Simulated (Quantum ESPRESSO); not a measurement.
```
CELL_PARAMETERS angstrom
      5.54799     0.00000     0.00000
     -2.77399     4.80470     0.00000
      0.00000     0.00000     8.31186
ATOMIC_POSITIONS crystal
  Cs 0.00000 0.00000 0.49246
  Cs 0.00000 0.00000 0.00754
  Cs 0.66667 0.33333 0.25000
  Cs 0.33333 0.66667 0.75000
  O  0.33333 0.66667 0.25000
  S  0.66667 0.33333 0.75000
```
The cell was made here from a computed Materials Project entry: one of 2 S replaced by O, cell and atoms relaxed (PBE without dispersion, pw.x of a modified build of Quantum ESPRESSO, symmetry kept). The parent is Cs2S in P6₃/mmc; whether this form has been observed was not checked. The swapped cell is a model, not a known phase. Stability against distortions was not tested.

A lattice sum over point charges, one formal value an element (Cs +1, S -2, O -2), with no Sternheimer factor, costs far less than a self-consistent run. Taken along the main axis of each site's self-consistent tensor, it gives:

```csv
site,"V along that axis, point charges (a.u.)"
"Cs1 (atoms 1, 2)",0.006
Cs2 (atom 3),0.011
Cs3 (atom 4),0.013
O (atom 5),-0.010
S (atom 6),-0.008
```

### Question
How do the values of the PAW reconstruction of the field gradient on a scalar-relativistic PBE ground state (Quantum ESPRESSO, JTH datasets) compare?

### Answer
```tsv
site	Vzz, PAW (a.u.)	PAW over point charges
Cs1	0.504	90
Cs2	0.755	68
Cs3	1.278	100
O	0.189	-20
S	0.327	-41
```
Along that axis the sign differs on O, S.  Cores are frozen. Against all-electron runs on small test molecules, this scheme's |Vzz| missed by −2 to +6 % on O, −3 % on S. Cs had no test against all-electron runs. Spin–orbit coupling is left out, a limit on Cs.
